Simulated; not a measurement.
hypothetical Zr (diamond)

```xyz
2
Lattice="0.0000 3.1391 3.1391 3.1391 0.0000 3.1391 3.1391 3.1391 0.0000" Properties=species:S:1:pos:R:3 pbc="T T T"
Zr     1.5696     1.5696     1.5696
Zr     0.0000     0.0000     0.0000
```

The slice is a {100} plane (indices of the conventional cell) through the point (0.000, 0.000, 0.000) (fractional), spanned by u = [100] and v = [0 1 -1] in vectors of this cell: u (4.44 Å) and v (4.44 Å, at 90° to u). It covers one period; positions are fractions (u, v).

These are PBE (plane waves to 420 eV, PAW, scalar-relativistic) values and carry that method's errors. k mesh 13×13×13. Inside the PAW spheres the values are not all-electron values, and peaks at nuclei hang on which shells count as valence (here 24 electrons in the cell, with Zr 4s and 4p among them). Zr is run without spin polarisation. Zr was placed on the diamond prototype; in this space group it isn't among the measured cells at hand, so it is a hypothetical phase, unless it forms under other conditions; Zr is hcp (space group No. 194) at ambient conditions and bcc (No. 229) at high temperature. Zr was relaxed with its symmetry unable to fall.

### Question
Sketch the valence electron density on this plane as a map.

### Answer
```
v \ u  0.00  0.10  0.20  0.30  0.40  0.50  0.60  0.70  0.80  0.90
-----  ----  ----  ----  ----  ----  ----  ----  ----  ----  ----
0.90    0.6   0.5  -0.2  -0.8  -0.9  -1.0  -0.9  -0.8  -0.2   0.5
0.80    0.0  -0.2  -0.6  -0.9  -1.1  -1.1  -1.1  -0.9  -0.6  -0.2
0.70   -0.7  -0.8  -0.9  -1.1  -1.2  -1.3  -1.2  -1.1  -0.9  -0.8
0.60   -0.9  -0.9  -1.1  -1.2  -1.4  -1.4  -1.4  -1.2  -1.1  -0.9
0.50   -0.9  -1.0  -1.1  -1.3  -1.4  -1.5  -1.4  -1.3  -1.1  -1.0
0.40   -0.9  -0.9  -1.1  -1.2  -1.4  -1.4  -1.4  -1.2  -1.1  -0.9
0.30   -0.7  -0.8  -0.9  -1.1  -1.2  -1.3  -1.2  -1.1  -0.9  -0.8
0.20    0.0  -0.2  -0.6  -0.9  -1.1  -1.1  -1.1  -0.9  -0.6  -0.2
0.10    0.6   0.5  -0.2  -0.8  -0.9  -1.0  -0.9  -0.8  -0.2   0.5
0.00    0.4   0.6   0.0  -0.7  -0.9  -0.9  -0.9  -0.7   0.0   0.6
```

Values: log₁₀ of the valence density in e/Å³. The scale is logarithmic, as a density can span decades between atoms and voids.
